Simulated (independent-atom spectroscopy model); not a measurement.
Simulated ion backscattering from a thin film (Rutherford cross sections with L'Ecuyer screening, mean atomic weights, no energy loss or resonances); ideal resolution, and atoms about as light as the ion give no peak. Conditions: 2 MeV ⁴He ions, scattering angle 165°.

Problem. Which composition gives this spectrum?

```
energy (keV)  relative intensity
         732                 2.5
        1663                29.7
        1820               100.0
```

In this model the signal per atom, relative to the largest, is 0.0124 for the peak at 732, 0.297 for the peak at 1663, 1.00 for the peak at 1820.

A. Rb₂Er₂O
B. RbErO₂
C. Rb₂Er₃O₃
D. Rb₃ErO₃

Solution. B. Assignments: 732 O, 1663 Rb, 1820 Er. Intensity over signal per atom gives O 2.5/0.0124 ≈ 200, Rb 29.7/0.297 ≈ 100, Er 100.0/1.00 ≈ 100, in the ratio 2 : 1 : 1.
